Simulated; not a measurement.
Input and command of a plane-wave DFT calculation:

```yaml
crystal:
  lattice:
    - [-4.0185324685, 0.0, 0.0]
    - [0.0, -4.0185324685, 0.0]
    - [-1.3393768718, 1.3393768718, 14.5446136118]
  atoms:
    - { symbol: Cd, position: [0.35721428, 0.64278572, 0.4284] }
    - { symbol: Cd, position: [0.19056428, 0.80943572, 0.9284] }
    - { symbol: As, position: [-0.05946072, 0.05946072, 0.1784] }
    - { symbol: As, position: [-0.22611072, 0.22611072, 0.6784] }
    - { symbol: Pt, position: [0.9761207728, 0.5238792272, 0.0716448462] }
    - { symbol: Pt, position: [0.8094707728, 0.6905292272, 0.5716448462] }
    - { symbol: Pt, position: [0.9049577872, 0.5950422128, 0.2851551538] }
    - { symbol: Pt, position: [0.7383077872, 0.7616922128, 0.7851551538] }
    - { symbol: Pt, position: [0.4761207728, 0.0238792272, 0.0716448462] }
    - { symbol: Pt, position: [0.3094707728, 0.1905292272, 0.5716448462] }
    - { symbol: Pt, position: [0.4049577872, 0.0950422128, 0.2851551538] }
    - { symbol: Pt, position: [0.2383077872, 0.2616922128, 0.7851551538] }
    - { symbol: Pt, position: [-0.14278572, 0.14278572, 0.4284] }
    - { symbol: Pt, position: [-0.30943572, 0.30943572, 0.9284] }
basis:
  ecutwfc: 420
kpoints:
  mp_grid: { grid: [10, 10, 3] }
hamiltonian:
  xc: pbe
scf:
  occupations: { method: gaussian, width: 0.15 }
output:
  forces: true
  stress: true
  eigenvalues: true
```

```bash
dft run input.yaml --threads 2 --pin off --max-ram 5120MiB --backend cpu --events-out ev --progress --plain --runs-dir out
```

Processor: AMD EPYC 7B13 (Zen 3), 2 threads, on a host shared with other jobs.

Q: Estimate time, memory and problem size.

A: About 110 s on 2 threads of AMD EPYC 7B13 (Zen 3), on a shared host, peak memory 2.2 GiB. It solves 150 bands at 86 k points (the mesh reduced by the symmetry that the task leaves, which can be less than the crystal's) with about 4583 plane waves, in 8 SCF iterations.
